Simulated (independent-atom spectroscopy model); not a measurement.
# X-ray reflectivity of MgF₂ / SrTiO₃

Simulated: specular X-ray reflectivity by Parratt recursion with Névot-Croce roughness and Henke factors; no beam divergence or background; θ is the grazing angle of incidence, not 2θ. Photon energy 8047.8 eV; layers from the top.

| layer | density (g/cm³) | thickness (nm) | roughness of its top (nm) |
| --- | --- | --- | --- |
| MgF₂ | 2.73 | 11.8 | 0.59 |
| SrTiO₃ | 5.12 | substrate | 0.67 |

```
θ (°)  log₁₀ R
  0.1     0.00
 0.15    -0.01
  0.2    -0.01
 0.25    -0.03
  0.3    -0.24
 0.35    -1.34
  0.4    -1.40
 0.45    -1.62
  0.5    -1.99
 0.55    -2.61
  0.6    -4.01
 0.65    -3.45
  0.7    -2.96
 0.75    -2.86
  0.8    -2.96
 0.85    -3.23
  0.9    -3.72
 0.95    -4.70
    1    -4.55
 1.05    -3.99
  1.1    -3.83
 1.15    -3.86
  1.2    -4.05
 1.25    -4.43
  1.3    -5.12
 1.35    -5.59
  1.4    -4.95
 1.45    -4.70
  1.5    -4.67
 1.55    -4.79
  1.6    -5.08
 1.65    -5.59
  1.7    -6.27
 1.75    -5.90
  1.8    -5.57
 1.85    -5.47
  1.9    -5.54
 1.95    -5.75
    2    -6.13
 2.05    -6.71
  2.1    -6.82
 2.15    -6.47
  2.2    -6.31
 2.25    -6.32
  2.3    -6.47
 2.35    -6.76
  2.4    -7.21
 2.45    -7.58
  2.5    -7.40
 2.55    -7.21
```

The reflectivity stays below one half from 0.35° on. Away from its ends the grid shows 6 minima deeper than 0.02 in log₁₀ R, and log₁₀ R is -7.2 at 2.55°.
